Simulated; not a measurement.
**ThS (PbO-type structure)**

Method: PBEsol, scalar-relativistic; no spin polarisation; PAW, 420 eV, 8×8×6 k-mesh, Gaussian smearing of 0.05 eV; PAW files: the program's generated set soft_2.

```xyz
4
Lattice="4.5606 0.0000 0.0000 0.0000 4.5606 0.0000 0.0000 0.0000 5.7621" Properties=species:S:1:pos:R:3 pbc="T T T"
Th    2.2803    0.0000    1.5227
Th    0.0000    2.2803    4.2394
S     0.0000    0.0000    0.0000
S     2.2803    2.2803    0.0000
```

The start was a prototype's sites filled with these elements. The Crystallography Open Database lists the compound in space group Fm-3m (rock salt), so this is a trial structure.

The cell has space group P4/nmm (read at 0.01 Å). In it the stress is -0.04, -0.04, -0.02, 0.00, 0.00, 0.00 GPa and the largest force component 0.001 eV/Å. Each change below starts from this cell, without further relaxation. Stress is in GPa, positive in compression, in the order xx, yy, zz, yz, xz, xy; energies are counted from the cell above and are free energies with the smearing's entropy, which match forces and stress in a metal.

Q: What happens when atom 2 (Th) is moved by 0.12 Å along z?

A: The energy changes by 66.9 meV per cell, and the force on it along the shift is -1.075 eV/Å (−F/u = 8.96 eV/Å²). Stress: 2.13, 2.13, 1.42, 0.00, 0.00, 0.00.
```
atom  Fx (eV/Å)     Fy      Fz
 Th1      0.000  0.000   0.349
 Th2      0.000  0.000  -1.075
  S3      0.000  0.000   0.363
  S4      0.000  0.000   0.363
```
In a harmonic crystal the energy would rise by −½F·u = ½ × 8.96 × 0.12² eV = 64.5 meV, close to the run's value; the rest is anharmonic or numerical.

Q: What stress follows from an engineering strain of -2 % in xx, atoms carried along?

A: 2.94, 0.57, 1.33, 0.00, 0.00, 0.00 GPa; the energy changes by 21.2 meV per cell.
```tsv
atom	Fx (eV/Å)	Fy	Fz
Th1	0.000	0.000	0.244
Th2	0.000	0.000	-0.244
S3	0.000	0.000	-0.208
S4	0.000	0.000	0.208
```
The change of the stress over the strain gives a clamped-atom stiffness of about 149 GPa for this component, a secant value that lies under the elastic constant in tension and over it in compression, by several per cent for each per cent of strain.
In a harmonic crystal the energy would rise by V(½Cε² − σ₀ε), with σ₀ the stress of the unstrained cell, = 21.7 meV, which matches.

No spin–orbit coupling, a notable omission for heavy elements.

Cost: 3 timed runs behind this (PBEsol single point; inputs of 4 atoms) needed 5.1 to 12 s of wall time each, on 4 threads (processor not recorded). The program was a development build.
